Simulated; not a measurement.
Input:

Input:
```yaml
crystal:
  lattice:
    - [2.5784696107, -4.4695490025, 0.0]
    - [2.5784696107, 4.4695490025, 0.0]
    - [0.0, 0.0, 6.5631352556]
  atoms:
    - { symbol: B, position: [0.9250994096, 0.0749005904, 0.25] }
    - { symbol: C, position: [0.7508023997, 0.2491976003, 0.25] }
    - { symbol: B, position: [0.7412781459, 0.2587218541, 0.75] }
    - { symbol: C, position: [0.0908370655, 0.432939193, 0.75] }
    - { symbol: C, position: [0.432939193, 0.0908370655, 0.25] }
    - { symbol: C, position: [0.2745273137, 0.2493710784, 0.25] }
    - { symbol: C, position: [0.2493710784, 0.2745273137, 0.75] }
    - { symbol: C, position: [0.567175068, 0.432824932, 0.75] }
    - { symbol: C, position: [0.432824932, 0.567175068, 0.25] }
    - { symbol: B, position: [0.2587218541, 0.7412781459, 0.25] }
    - { symbol: C, position: [0.2491976003, 0.7508023997, 0.75] }
    - { symbol: C, position: [0.567060807, 0.9091629345, 0.75] }
    - { symbol: C, position: [0.9091629345, 0.567060807, 0.25] }
    - { symbol: C, position: [0.7506289216, 0.7254726863, 0.25] }
    - { symbol: C, position: [0.7254726863, 0.7506289216, 0.75] }
    - { symbol: B, position: [0.0749005904, 0.9250994096, 0.75] }
kpoints:
  mp_grid: { grid: [9, 9, 6] }
basis: { xc_grid: 2 }
hamiltonian:
  xc: pbe
  dispersion: d3bj
  pseudopotentials: { paw: { folder: ./paw }, kind: paw }
scf:
  occupations: { method: gaussian, width: 0.05 }
relax:
  f_tol: 0.01
  max_steps: 60
  cell: { stress_tol: 0.03 }
output: { eigenvalues: true }
```

Output (shortened):

```
Pseudopotential: B, paw, valence charge 3
Pseudopotential: C, paw, valence charge 4
Functional definition: PBE
Crystal: 16 atoms, lattice volume = 151.275 Å³
Basis set: ecut = 420 eV, 2955 PW (Γ), exchange–correlation on 72×72×90 points (8 copies of the dense FFT grid, shifted against one another)
Bands: 46, of which v1, the nominal top of the filled ones, is band 30 counted from 1 (29 counted from 0)
Symmetry: 8 space group operations
Space group: Cmcm (ITA 63), of the structure as read, at distance tolerance 5.3e-5 Å
k-points: 100 of 486
SCF 1 converged in 9 iterations: F = -3634.182194 eV  dr2 = 1.50e-8
relax step   1: F+E_penalty+E_count = -3634.18219449 eV  Δ(F+E_penalty+E_count) = +0.000e0 eV  max|allowed force component| = 6.395e-2 eV/Å  Δτ_max = 0.0000 Å  P = +0.094 GPa  Ω = 151.275 Å³  (9 SCF iters, dr2 threshold 1.00e-7 eV, accepted)
Crystal: 16 atoms, lattice volume = 151.631 Å³
SCF 2 converged in 5 iterations: F = -3634.181860 eV  dr2 = 5.14e-8
relax step   2: F+E_penalty+E_count = -3634.18185978 eV  Δ(F+E_penalty+E_count) = +3.347e-4 eV  max|allowed force component| = 3.797e-2 eV/Å  Δτ_max = 0.0032 Å  P = +0.025 GPa  Ω = 151.631 Å³  energy of the carried Pulay correction = -6.227e-4 eV  (5 SCF …
Crystal: 16 atoms, lattice volume = 151.669 Å³
SCF 3 converged in 4 iterations: F = -3634.181914 eV  dr2 = 7.44e-8
relax step   3: F+E_penalty+E_count = -3634.18191356 eV  Δ(F+E_penalty+E_count) = -5.378e-5 eV  max|allowed force component| = 5.849e-3 eV/Å  Δτ_max = 0.0012 Å  P = -0.009 GPa  Ω = 151.669 Å³  energy of the carried Pulay correction = -6.891e-4 eV  (4 SCF …
Crystal: 16 atoms, lattice volume = 151.653 Å³
SCF 4 converged in 4 iterations: F = -3634.181951 eV  dr2 = 6.26e-9
relax step   4: F+E_penalty+E_count = -3634.18195120 eV  Δ(F+E_penalty+E_count) = -3.764e-5 eV  max|allowed force component| = 3.335e-3 eV/Å  Δτ_max = 0.0007 Å  P =  0.000 GPa  Ω = 151.653 Å³  energy of the carried Pulay correction = -6.614e-4 eV  (4 SCF …
Crystal: 16 atoms, lattice volume = 151.653 Å³
SCF 5 converged in 5 iterations: F = -3634.182557 eV  dr2 = 1.45e-11
relax step   5: F+E_penalty+E_count = -3634.18255694 eV  Δ(F+E_penalty+E_count) = -6.057e-4 eV  max|allowed force component| = 3.338e-3 eV/Å  Δτ_max = 0.0000 Å  P = +0.007 GPa  Ω = 151.653 Å³  stress off target by 3.03e-2 GPa  SCF on the basis re-selected at …
Crystal: 16 atoms, lattice volume = 151.663 Å³
SCF 6 converged in 4 iterations: F = -3634.182542 eV  dr2 = 2.19e-9
relax step   6: F+E_penalty+E_count = -3634.18254249 eV  Δ(F+E_penalty+E_count) = +1.445e-5 eV  max|allowed force component| = 6.187e-4 eV/Å  Δτ_max = 0.0002 Å  P = -0.005 GPa  Ω = 151.663 Å³  energy of the carried Pulay correction = -1.583e-5 eV  (4 SCF …
Crystal: 16 atoms, lattice volume = 151.663 Å³
SCF 7 converged in 4 iterations: F = -3634.182569 eV  dr2 = 4.19e-11
relax step   7: F+E_penalty+E_count = -3634.18256921 eV  Δ(F+E_penalty+E_count) = -2.672e-5 eV  max|allowed force component| = 6.201e-4 eV/Å  Δτ_max = 0.0000 Å  P = -0.005 GPa  Ω = 151.663 Å³  stress off target by 7.27e-3 GPa  SCF on the basis re-selected at …
SCF converged after 4 iterations
Stability not checked: this state was not tested for a lower state beside it, because too few of the mixer's solves of this state at the end of the SCF gave a …
Free energy (F): -3634.182569 eV
Harris-Foulkes:  -3634.182569 eV  (|F-HF|=6.82e-12)
Internal energy: -3634.181224 eV  (E = F + TS)
E sigma→0 (E₀):  -3634.181897 eV
Entropy (-TS):   -0.001345 eV (-0.084 meV/atom)
Fermi energy:    4.694722 eV
--- Per-component energies (eV) ---
  E_band       = -103.451515
  E_kinetic    = 1245.645655
  E_local      = -1941.230677  (includes V_loc(G=0)·N_el)
  E_nonlocal   = 320.164847
  E_hartree    = 609.051480
  E_xc         = -690.739248
  E_vxc        = -842.461319  (∫ρ·V_xc dr)
  E_paw        = -1513.202484  (= ΣΔE_a)
  E_vpaw       = -103.673436  (= ΣTr[D̂ρ^β])
  E_aug_tail   = 0.000228  (compensation charges beyond the density's cutoff)
  E_ewald      = -1661.361797
  E_disp       = -2.509227  (pairwise vdW)
  E_smearing   = -0.001345  (= −TS)
  E_closure    = 0.000000  (closes the sum)
  Σ components = -3634.182569   (vs F -3634.182569, Δ=0.00e0)
--- Forces (eV/Å), atoms counted from 1 ---
  atom   1  B      0.00000000    -0.00001511     0.00000000
  atom   2  C      0.00000000     0.00044936     0.00000000
  atom   3  B      0.00000000    -0.00010475     0.00000000
  atom   4  C      0.00062010    -0.00030990     0.00000000
  atom   5  C      0.00062010     0.00030990     0.00000000
  atom   6  C      0.00031246    -0.00031937     0.00000000
  atom   7  C      0.00031246     0.00031937     0.00000000
  atom   8  C      0.00000000     0.00049124     0.00000000
  atom   9  C      0.00000000    -0.00049124     0.00000000
  atom  10  B      0.00000000     0.00010475     0.00000000
  atom  11  C      0.00000000    -0.00044936     0.00000000
  atom  12  C     -0.00062010    -0.00030990     0.00000000
  atom  13  C     -0.00062010     0.00030990     0.00000000
  atom  14  C     -0.00031246    -0.00031937     0.00000000
  atom  15  C     -0.00031246     0.00031937     0.00000000
  atom  16  B      0.00000000     0.00001511     0.00000000
  max |Σ_I F_I| component: 0.0 eV/Å
--- Stress (GPa, compression-positive) ---
       -0.007269       0.000000       0.000000
        0.000000      -0.006018       0.000000
        0.000000       0.000000      -0.000334
  P = ⅓ Tr σ = -0.0045 GPa (-0.045 kbar)
--- Band table (eV; the first three rows and the last of 100) ---
  k-point 0: bands = ["-11.6469", "-11.2600", "-7.5981", "-7.5804", "-7.4839", "-7.4785", "-5.2653", "-5.2373", "-5.1852", "-5.1412", "-4.2051", "-4.0701", "-2.7866", "-2.7641", "-1.3565", "-0.0230", "0.0009", "1.0986", "2.0896", "2.1312", "2.1774", "2.1975", …
  k-point 1: bands = ["-11.6229", "-11.2881", "-7.5891", "-7.5735", "-7.4899", "-7.4854", "-5.2582", "-5.2342", "-5.1884", "-5.1508", "-4.2024", "-4.0868", "-2.7920", "-2.7724", "-1.2129", "-0.0213", "-0.0006", "0.8989", "2.0963", "2.1335", "2.1734", …
  k-point 2: bands = ["-11.5561", "-11.3631", "-7.5654", "-7.5548", "-7.5066", "-7.5053", "-5.2398", "-5.2232", "-5.1990", "-5.1748", "-4.1908", "-4.1254", "-2.8016", "-2.7903", "-0.8128", "-0.0166", "-0.0047", "0.3905", "2.1150", "2.1405", "2.1633", …
  k-point 99: bands = ["-10.9113", "-10.9113", "-9.1320", "-9.1320", "-8.0017", "-8.0017", "-5.7477", "-5.7477", "-3.4846", "-3.4846", "-1.6096", "-1.6096", "-1.4880", "-1.4880", "-0.5631", "-0.5631", "0.4721", "0.4721", "0.7934", "0.7934", "1.5835", …
--- Relaxed structure (5 steps of the walk, 5 accepted, 2 SCFs on fresh bases) ---
  F+E_penalty+E_count = -3634.18256921 eV   max|allowed force component| = 6.201e-4 eV/Å   (the final SCF, on the basis selected at the relaxed cell)
  cell:  # Å, volume = 151.6626 Å³
    - [2.579331966630411, -4.469371161127535, 0.0]
    - [2.579331966630411, 4.469371161127535, 0.0]
    - [0.0, 0.0, 6.578012760688269]
  atoms:
    - { symbol: B, position: [0.9254636718337435, 0.0745363281662566, 0.24999999999999997] }
    - { symbol: C, position: [0.7509637022559196, 0.24903629774408043, 0.24999999999999997] }
    - { symbol: B, position: [0.7410564763627829, 0.25894352363721707, 0.75] }
    - { symbol: C, position: [0.09048274115753177, 0.43333387614139607, 0.75] }
    - { symbol: C, position: [0.43333387614139607, 0.09048274115753177, 0.24999999999999997] }
    - { symbol: C, position: [0.27472535091513794, 0.24915490310159874, 0.24999999999999997] }
    - { symbol: C, position: [0.24915490310159874, 0.27472535091513794, 0.75] }
    - { symbol: C, position: [0.5667466859905465, 0.4332533140094536, 0.75] }
    - { symbol: C, position: [0.4332533140094536, 0.5667466859905465, 0.24999999999999997] }
    - { symbol: B, position: [0.25894352363721707, 0.7410564763627829, 0.24999999999999997] }
    - { symbol: C, position: [0.24903629774408043, 0.7509637022559196, 0.75] }
    - { symbol: C, position: [0.5666661238586038, 0.9095172588424681, 0.75] }
    - { symbol: C, position: [0.9095172588424681, 0.5666661238586038, 0.24999999999999997] }
    - { symbol: C, position: [0.7508450968984013, 0.7252746490848618, 0.24999999999999997] }
    - { symbol: C, position: [0.7252746490848618, 0.7508450968984013, 0.75] }
    - { symbol: B, position: [0.0745363281662566, 0.9254636718337435, 0.75] }
```

Cost: roughly 4 core-minutes on shared cores.

The start of the workflow was typed in or built on a structure type; neither database checked (COD, Materials Project) lists it. Its standing as an ambient phase is unchecked. The PBE+D3(BJ) relaxation kept the symmetry of its start; whether a distortion lowers the energy is not shown. Its formation energy is positive at this level, so the cell may be metastable or incomplete.

Potentials: the earlier of the program's two PAW sets.

The program is a plane-wave DFT code.
